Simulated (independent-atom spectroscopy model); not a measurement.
# LaGeIr: X-ray optical constants

Material: LaGeIr, density 9.843 g/cm³ (from a DFT-relaxed cell). Calculated from Henke scattering factors for independent atoms, n = 1 − δ + iβ; rough below about 100 eV and near edges. The attenuation length counts photoabsorption alone, and no critical angle is given where β exceeds 0.3 δ.

```
hν (eV)           δ          β  attenuation length (μm)  critical angle (°)
  91.84   2.309e-02  2.265e-02                   0.0474                   –
    114  -2.339e-02  3.853e-02                   0.0225                   –
   1620   4.772e-04  1.828e-04                    0.333                   –
 4510.8   7.706e-05  1.216e-05                     1.80               0.711
   7600   2.785e-05  3.359e-06                     3.87               0.428
 9251.7   1.876e-05  1.652e-06                     6.46               0.351
12398.4   1.038e-05  1.094e-06                     7.27               0.261
22162.9   3.408e-06  1.725e-07                     25.8               0.150
  27100   2.275e-06  8.187e-08                     44.5               0.122
```

The total electron density is 2.44 per Å³.
